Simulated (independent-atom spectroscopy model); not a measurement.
Calculated for a thin film: kinematic factor at the mean atomic weight, Rutherford cross section in the laboratory frame with L'Ecuyer screening, area = atoms × cross section. Energy loss, isotope splitting and nuclear resonances are left out, resolution is ideal, and atoms about as light as the ion give no peak. Conditions: 1.5 MeV ⁴He ions, scattering angle 170°.

Question: Which composition gives this spectrum?

```csv
energy (keV),relative intensity
379,0.33
1205,34.8
1271,100.0
```

In this model the signal per atom, relative to the largest, is 0.0164 for the peak at 379, 0.581 for the peak at 1205, 1.00 for the peak at 1271.

A. Ge₂Mo₅C
B. Ge₃Mo₅C
C. Ge₂Mo₃C
D. Ge₂Mo₅C₂

Answer: B. Assignments: 379 C, 1205 Ge, 1271 Mo. Intensity over signal per atom gives C 0.33/0.0164 ≈ 20, Ge 34.8/0.581 ≈ 60, Mo 100.0/1.00 ≈ 100, in the ratio 1 : 3 : 5.
